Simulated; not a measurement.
A geometry of AlNi3 away from equilibrium: step 3 of the relaxation of a relaxed AlNi3 cell, doubled along one cell vector, shaken by Gaussian noise of σ = 0.08 Å a coordinate. Calculation: PBE (plane waves to 420 eV, PAW, scalar-relativistic). Γ-centred k-mesh 9×5×7 on the run's cell (coarser than for final values), Fermi–Dirac smearing 0.05 eV. The plane waves were selected for a different cell earlier on the path.

```
AlNi3
1.0
    4.09738    -0.00113    -0.01832
   -4.09934     7.11620     0.03852
   -0.01977     0.01258     4.39469
Ni Al
6 2
Direct
  0.98769   0.98565   0.51669
  0.95368   0.55242   0.51093
  0.33387   0.33315   0.00377
  0.32565   0.82545   0.04719
  0.65075   0.15487   0.95695
  0.66835   0.66311   0.95397
  0.00416   0.99770   0.01668
  0.00160   0.48838   0.01813
```

### Question
Give the Cartesian forces on all atoms (eV/Å).

### Answer
```json
[
 {"atom": "Ni1", "Fx": "0.04", "Fy": "-0.36", "Fz": "0.21"},
 {"atom": "Ni2", "Fx": "-0.73", "Fy": "0.88", "Fz": "0.34"},
 {"atom": "Ni3", "Fx": "0.48", "Fy": "-0.45", "Fz": "0.11"},
 {"atom": "Ni4", "Fx": "0.21", "Fy": "-0.21", "Fz": "0.62"},
 {"atom": "Ni5", "Fx": "0.37", "Fy": "0.17", "Fz": "-0.78"},
 {"atom": "Ni6", "Fx": "0.07", "Fy": "0.14", "Fz": "-0.64"},
 {"atom": "Al7", "Fx": "-0.44", "Fy": "-0.05", "Fz": "0.17"},
 {"atom": "Al8", "Fx": "0.00", "Fy": "-0.10", "Fz": "-0.04"}
]
```

The path ends in Pmma (No. 51). No spin polarisation in the result. A magnetic state may lie lower.

The end of the path is a generated cell of AlNi3: the first start was made by placing the elements on the sites of a structure type, and the end was not matched to a known phase here, so it may be hypothetical. Known forms of AlNi3 include space group No. 221.
